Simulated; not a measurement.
# TiAl5 and its competing phases

Method: DFT PBE, scalar-relativistic, plane waves, PAW. All cells share a 420 eV cutoff and Γ-centred k meshes spaced at most about 0.3 Å⁻¹ (about 0.25 or finer for metals, 2π included). Spin is collinear in cells that carry moments; the others ran without spin or lost their moments.

Energies over the elements count from the elements' standard structures at the same level, with no fitted energy shifts.

Temperature and zero-point effects are left out. Another magnetic order may lie lower.

The competitors are the elements and 7 reference phases of this chemical system (from databases or known types: Ti2Al, Ti3Al, Ti3Al5, Ti5Al11, TiAl, TiAl2, TiAl3), relaxed at the same level; other known phases may be missing.

The candidate was reached from: MgAg5 type (P-62m).

```
Al Ti
1.0
     4.96545    0.00000    0.00000
    -2.48272    4.30021    0.00000
     0.00000    0.00000    4.63932
Al Ti
5 1
Direct
  0.33333 0.66667 0.00000
  0.00000 0.66971 0.50000
  0.66971 0.00000 0.50000
  0.33029 0.33029 0.50000
  0.66667 0.33333 0.00000
  0.00000 0.00000 0.00000
```

Question: Into what would it decompose?

Answer: Its formation energy is -0.062 eV/atom. The lowest competing mixture at this composition is this:

```csv
phase,space group,source,share of atoms,ΔE_f (eV/atom)
Al,-,element,0.3333,0.000
TiAl3,I4/mmm (No. 139),Materials Project,0.6667,-0.396
```

The mixture lies at -0.264 eV/atom, and the candidate lies 0.20 eV/atom above it. The candidate matches no cell in the subsets of the Crystallography Open Database and the Materials Project at hand. The margin is far too high for a likely synthesis. It carries parallel moments up to 1.0 μB.
